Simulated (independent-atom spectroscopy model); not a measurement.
## X-ray reflectivity of GaP / Co / Si

Calculated: specular X-ray reflectivity by Parratt recursion with Névot-Croce roughness and Henke factors; no beam divergence or background; θ is the grazing angle of incidence, not 2θ. Photon energy 10000 eV; layers from the top.

| layer | density (g/cm³) | thickness (nm) | roughness of its top (nm) |
| --- | --- | --- | --- |
| GaP | 3.99 | 41.3 | 0.93 |
| Co | 8.48 | 1.65 | 0.55 |
| Si | 2.33 | substrate | 0.3 |

```
θ (°)  log₁₀ R
 0.07    -0.01
 0.09    -0.01
 0.11    -0.01
 0.13    -0.01
 0.15    -0.02
 0.17    -0.02
 0.19    -0.03
 0.21    -0.07
 0.23    -1.40
 0.25    -0.58
 0.27    -2.25
 0.29    -0.87
 0.31    -1.37
 0.33    -1.93
 0.35    -1.23
 0.37    -1.52
 0.39    -2.57
 0.41    -1.62
 0.43    -1.58
 0.45    -2.18
 0.47    -2.25
 0.49    -1.80
 0.51    -1.92
 0.53    -2.52
 0.55    -2.29
 0.57    -2.02
 0.59    -2.20
 0.61    -2.67
 0.63    -2.42
 0.65    -2.23
 0.67    -2.42
 0.69    -2.78
 0.71    -2.59
 0.73    -2.44
 0.75    -2.60
 0.77    -2.90
 0.79    -2.76
 0.81    -2.63
 0.83    -2.77
 0.85    -3.02
 0.87    -2.94
 0.89    -2.82
 0.91    -2.93
 0.93    -3.15
 0.95    -3.11
 0.97    -3.01
 0.99    -3.09
 1.01    -3.28
 1.03    -3.28
 1.05    -3.20
 1.07    -3.26
 1.09    -3.43
 1.11    -3.45
 1.13    -3.39
 1.15    -3.43
 1.17    -3.57
 1.19    -3.63
 1.21    -3.58
 1.23    -3.61
 1.25    -3.73
```

The reflectivity stays below one half from 0.23° on. Away from its ends the grid shows 14 minima deeper than 0.02 in log₁₀ R, and log₁₀ R is -3.7 at 1.25°.
